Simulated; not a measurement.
# TeMo, first-principles data

TeMo:
```
CELL_PARAMETERS angstrom
      3.32175     0.00000     0.00000
      0.00000     3.32175     0.00000
      0.00000     0.00000     3.32175
ATOMIC_POSITIONS crystal
  Mo 0.00000 0.00000 0.00000
  Te 0.50000 0.50000 0.50000
```

Space group Pm-3m (No. 221), CsCl type; conventional cell a = 3.3218 Å, b = 3.3218 Å, c = 3.3218 Å, α = 90.00°, β = 90.00°, γ = 90.00°.

Method: r²SCAN in a plane-wave PAW code. Structure relaxed to zero pressure with the same functional. Other levels are named where they apply.

**Cell and energy**

```
Item                                                          Value
-----------------------------------------------------  ------------
Volume per atom                                            18.33 Å³
Density                                                 10.13 g/cm³
Formation energy from the elements (no fitted shifts)  0.41 eV/atom
```

**Electronic structure**

```
Item                                                                        Result
------------------------------------  --------------------------------------------
Electronic character                                             metallic (no gap)
Density of states at the Fermi level  0.76 states/eV per atom (mean over ±0.08 eV)
Gap with spin–orbit coupling                                       none (metallic)
```

**Mechanics**

```
Quantity                                                                      Result
--------------------------------------------  --------------------------------------
Bulk modulus (Birch–Murnaghan fit)                                           163 GPa
Pressure derivative B′                                                           4.7
Elastic constants (relaxed ions, GPa)              C11 = 328, C12 = 80.4, C44 = 98.0
Mechanical stability                          stable (all eigenvalues of C positive)
Hill bulk and shear moduli                                           163 and 108 GPa
Young's modulus                                                              265 GPa
Poisson's ratio                                                                 0.23
Debye temperature from the elastic constants                                   408 K
```

**Charges**

```
Quantity                      Value
-------------  --------------------
Bader charges  Mo +0.46, Te -0.46 e
```

The start of the workflow was typed in or built on a structure type; neither database checked (COD, Materials Project) lists it. It is a hypothetical CsCl-type cell, not a known phase of TeMo. Symmetry was held in the r²SCAN relaxation; its stability against distortions is not shown here. The run is not spin-polarised. Its formation energy is positive, so at this level the cell is unstable against separation into the elements. As this level gives no gap, shear constants depend on the k-mesh and smearing (Fermi–Dirac, 0.1 eV here). The references are the lowest solids computed at this level, not always the standard phases. Spin–orbit coupling is left out wherever it is not named.

Potentials: the earlier of the program's two PAW sets. The files were generated under PBE; for other functionals the program regenerates the frozen cores, and for LDA and PBEsol the local potential too.
